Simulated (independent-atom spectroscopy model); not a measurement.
Simulated microprobe data: single-scattering Monte Carlo (8000 tracks, Dirac elastic cross sections, Joy-Luo stopping), k-ratios against notional pure-element standards, absorption on the way out, no fluorescence or Coster-Kronig feeding. H to Be give no line.

Q: At 15 keV and take-off angle 40° a compound of density 7.031 g/cm³ gives the k-ratios Ce Lα 0.467, Ga Lα 0.136, Ge Lα 0.114. It holds only these elements. What is its simplest formula?

A: The composition follows by iterating the matrix correction: CeGaGe, with mass fractions Ce 49.6 %, Ga 24.7 %, Ge 25.7 %. The matrix corrections, mass fraction over k-ratio, are Ce 1.06, Ga 1.82, Ge 2.25; the escaping fractions of the generated X-rays are Ce 0.94, Ga 0.36, Ge 0.30.

Run: 0.58 s of CPU time on 1 thread of Intel(R) Xeon(R) Processor @ 2.60GHz (shared host), peak memory 0.87 GiB. The time includes the standards where they had not yet been cached.
